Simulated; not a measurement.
Values for one crystal, relaxed and computed with an electronic-structure code at the PBEsol level (PAW); other levels are named.

```yaml
volume_per_atom: 12.20 Å³
electronic_character: metallic (no gap)
Density of states at the Fermi level: 1.1 states/eV per atom (mean over ±0.08 eV)
Formation energy from the elements (no fitted shifts): -0.26 eV/atom
```

Problem. Which compound is it?
A. LaN, Pnma (La on 4c, N on 4c)
B. SiMo2N, P6_3/mmc (Si on 2d, Mo on 4f, N on 2a)
C. Ta2SiN, P6_3/mmc (Si on 2d, Ta on 4f, N on 2a)
D. InMo2N, P6_3/mmc (In on 2d, Mo on 4f, N on 2a)

Solution. B, SiMo2N, P6_3/mmc (Si on 2d, Mo on 4f, N on 2a)

The start of the workflow was typed in or built on a structure type; neither database checked (COD, Materials Project) lists it. Whether it is the stable phase at ambient conditions was not checked. The PBEsol relaxation kept the symmetry of its start; whether a distortion lowers the energy is not shown. The workflow began spin-polarised and lost its moments. The references are the lowest solids computed at this level, not always the standard phases (solids in place of the gases). Spin–orbit coupling is left out wherever it is not named.

Potentials: the earlier of the program's two PAW sets. The files were generated under PBE; for other functionals the program regenerates the frozen cores, and for LDA and PBEsol the local potential too.
